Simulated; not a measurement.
AlSi3C3N:
```xyz
8
Lattice="3.1237 0.0000 0.0000 -1.5619 2.7052 0.0000 0.0000 0.0000 10.1426" Properties=species:S:1:pos:R:3 pbc="T T T"
Al     0.0000     1.8035    10.0009
N      0.0000     1.8035     2.0066
Si     1.5619     0.9017     2.5755
C      1.5619     0.9017     4.4220
Si     0.0000     1.8035     5.1099
C      0.0000     1.8035     6.9651
Si     1.5619     0.9017     7.6583
C      1.5619     0.9017     9.4846
```

Relaxed with PBE. Special points in fractions of this cell's reciprocal vectors: Γ (0.000, 0.000, 0.000); M (0.500, 0.000, 0.000); K (0.333, 0.333, 0.000); A (0.000, 0.000, 0.500); L (0.500, 0.000, 0.500); H (0.333, 0.333, 0.500).

Problem. List the band energies nearest the Fermi level at these points for PBE (plane waves, PAW).

Solution. In eV from the Fermi level; about four levels below and three above (degenerate sets whole), none deeper than 8.9 eV; points with the same levels are listed once.

```json
[
 {"k": "Γ", "below": "-1.83 -1.44 -1.44 -0.09", "above": "0.12 0.12 3.38"},
 {"k": "M", "below": "-3.08 -3.01 -0.92 -0.09", "above": "1.64 2.71 3.46"},
 {"k": "K", "below": "-5.25 -3.71 -2.61 -2.56", "above": "0.98 3.75 3.84"},
 {"k": "A", "below": "-2.53 -2.53 -1.44 -1.44", "above": "0.13 0.13 0.17"},
 {"k": "L", "below": "-2.98 -2.91 -0.95 -0.22", "above": "1.60 2.38 3.09"},
 {"k": "H", "below": "-4.46 -3.85 -3.10 -2.92", "above": "1.50 3.08 4.19"}
]
```

Space group P3m1. The start of the workflow was typed in or built on a structure type; neither database checked (COD, Materials Project) lists it. Whether it is the stable phase at ambient conditions was not checked. The cell was relaxed with PBE under the symmetry of its start; whether a distortion lowers the energy is not shown.

Potentials: the earlier of the program's two PAW sets.
